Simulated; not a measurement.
TaN:
```xyz
2
Lattice="2.9066 0.0000 0.0000 -1.4533 2.5172 0.0000 0.0000 0.0000 2.8515" Properties=species:S:1:pos:R:3 pbc="T T T"
Ta     0.0000     0.0000     1.4258
N      1.4533     0.8391     0.0000
```

Relaxed with LDA (plane waves, PAW). Indices refer to the conventional cell of P-6m2, a = b = 2.9066 Å, c = 2.8515 Å, α = β = 90.00°, γ = 120.00°.

Simulate the powder diffraction pattern (Mo Kα, λ = 0.71073 Å; lines above 1 %) up to 2θ = 45°.

Simulated powder pattern, Mo Kα, λ = 0.71073 Å (kinematic, ideal powder, no thermal factors, no anomalous dispersion; the 30 strongest lines at most, above 1 %, up to 2θ = 45°):

```
2θ (°)  d (Å)  I/Imax (%)         hkl
------  -----  ----------  ----------
14.32   2.852          38      (0001)
16.23   2.517          93  (1 0 -1 0)
21.71   1.887         100  (1 0 -1 1)
28.31   1.453          25  (1 1 -2 0)
28.87   1.426         7.7      (0002)
31.86   1.295          28  (1 1 -2 1)
32.80   1.259          13  (2 0 -2 0)
33.29   1.241          26  (1 0 -1 2)
35.95   1.151          22  (2 0 -2 1)
40.87   1.018          15  (1 1 -2 2)
43.87   0.951          10  (2 1 -3 0)
43.91   0.951         1.7      (0003)
44.25   0.944          10  (2 0 -2 2)
```

The first step of the workflow began from a Materials Project structure, measured or hypothetical; the Crystallography Open Database files this formula in space group No. 187, but the cells were not matched. It is not the phase usual at ambient conditions (space group No. 189). The LDA relaxation kept the symmetry of its start; whether a distortion lowers the energy is not shown. The run is not spin-polarised. Spin–orbit coupling is left out wherever it is not named.

Potentials: the earlier of the program's two PAW sets. The files were generated under PBE; for other functionals the program regenerates the frozen cores, and for LDA and PBEsol the local potential too.
